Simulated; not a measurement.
Computed with DFT PBE, scalar-relativistic, plane waves, PAW.

Cutoff 420 eV; k points 15×15×15 on the computed 4-atom cell (Γ-centred); Gaussian smearing, width 0.10 eV; no spin polarisation.

Structure with the computed forces (eV/Å) in the last three columns:

```xyz
4
Lattice="1.6468 0.9508 5.3779 -1.6468 0.9508 5.3779 0.0000 -1.9016 5.3779" Properties=species:S:1:pos:R:3:forces:R:3 pbc="T T T" pressure_GPa=49.86
Hf    0.0000    0.0000   12.0785    0.0000    0.0000   -5.3600
Hf    0.0000    0.0000    4.0553    0.0000    0.0000    5.3600
C     0.0000    0.0000    0.0000    0.0000    0.0000    0.0000
P     0.0000    0.0000    8.0669    0.0000    0.0000    0.0000
```

Stress tensor (GPa, compression positive):

```
49.63  0.00  0.00
 0.00 49.63  0.00
 0.00  0.00 50.31
```

Spin–orbit coupling is left out, which can shift energies with elements as heavy as these.

Run time: the PBE single point behind this (4 atoms in its input) took 22 s (wall time) on one thread (processor not recorded). The program was a development build.
